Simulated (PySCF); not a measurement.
O4Ru (SMILES [O]=[Ru](=[O])(=[O])=[O]): properties at several levels of theory

**Molecular properties.** Dipole moment: 0.00 D (PBE/def2-TZVPD, PySCF) [1]. Dipole moment: 0.00 D (PBE/def2-TZVPD, PySCF) [2]. Dipole moment: 0.00 D (PBE0/def2-TZVPD, PySCF) [2]. Highest occupied level: -8.88 eV (PBE/def2-TZVPD, PySCF) [2]. Highest occupied level: -8.89 eV (PBE/def2-TZVPD, PySCF) [1]. Highest occupied level: -10.45 eV (PBE0/def2-TZVPD, PySCF) [2]. Mean static polarisability: 50.6 bohr³ (PBE/def2-TZVPD, PySCF) [2]. Mean static polarisability: 50.4 bohr³ (PBE/def2-TZVPD, PySCF) [1]. Mean static polarisability: 49.7 bohr³ (PBE0/def2-TZVPD, PySCF) [2]. Orbital gap: 3.29 eV (PBE/def2-TZVPD, PySCF) [1]. Orbital gap: 3.26 eV (PBE/def2-TZVPD, PySCF) [2]. Orbital gap: 5.24 eV (PBE0/def2-TZVPD, PySCF) [2].

[1] gas phase, geometry B3LYP-D3(BJ)/def2-SVP. [2] gas phase, geometry r2SCAN-D4/def2-SVP.

Each value carries the errors of the level beside it; levels differ from row to row.
